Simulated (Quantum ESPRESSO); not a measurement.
## Quadrupole interaction in K2LiAlH6

```
CELL_PARAMETERS angstrom
      2.77420     1.60169     9.01453
     -2.77420     1.60169     9.01453
      0.00000    -3.20337     9.01453
ATOMIC_POSITIONS crystal
  K  0.12710 0.12710 0.12710
  K  0.87290 0.87290 0.87290
  K  0.28652 0.28652 0.28652
  K  0.71348 0.71348 0.71348
  Li 0.40787 0.40787 0.40787
  Li 0.59213 0.59213 0.59213
  Al 0.00000 0.00000 0.00000
  Al 0.50000 0.50000 0.50000
  H  0.18840 0.18840 0.73502
  H  0.81159 0.81160 0.26498
  H  0.73502 0.18840 0.18840
  H  0.26498 0.81159 0.81159
  H  0.18840 0.73502 0.18840
  H  0.81159 0.26498 0.81159
  H  0.39505 0.39505 0.82787
  H  0.60495 0.60495 0.17213
  H  0.82787 0.39505 0.39505
  H  0.17213 0.60495 0.60495
  H  0.39505 0.82787 0.39505
  H  0.60495 0.17213 0.60495
```
The cell comes from the Materials Project (a computed structure). It is K2LiAlH6 in R-3m; whether this form has been observed was not checked. Stability against distortions was not tested.

Computed: field gradients by a PBE PAW density (pw.x of a modified build of Quantum ESPRESSO, JTH datasets) with the all-electron reconstruction of Petrilli and co-workers, 30 Ha, k-mesh 5×5×5 through Γ.

```csv
site,site symmetry,Vzz (a.u.),η_Q,∣C_Q∣ (MHz)
"K1 (atoms 1, 2)",3m,under 0.02,–,under 0.27 (³⁹K)
"K2 (atoms 3, 4)",3m,0.055,0.00,0.75 (³⁹K)
"Li (atoms 5, 6)",3m,under 0.02,–,under 0.19 (⁷Li)
Al1 (atom 7),-3m,under 0.02,–,under 0.69 (²⁷Al)
Al2 (atom 8),-3m,-0.076,0.00,2.61 (²⁷Al)
"H1 (atoms 9, 10, 11, 12, 13, 14)",m,0.066,0.03,0.044 (²H)
"H2 (atoms 15, 16, 17, 18, 19, 20)",m,0.053,0.25,0.036 (²H)
```

Quadrupole moments taken as inputs (sizes, barn, from the tables of PySCF and pymatgen): ³⁹K 0.0585, ⁷Li 0.0401, ²⁷Al 0.1466, ²H 0.00286.

Convention: |Vzz| is the largest principal value, η_Q = (Vxx − Vyy)/Vzz, |C_Q| = |eQVzz/h|. Cores are frozen. Against all-electron runs on small test molecules, this scheme's |Vzz| missed by +10 % on K, −7 % on Al, −3 to +1 % on H. Static lattice: thermal averaging is not included.
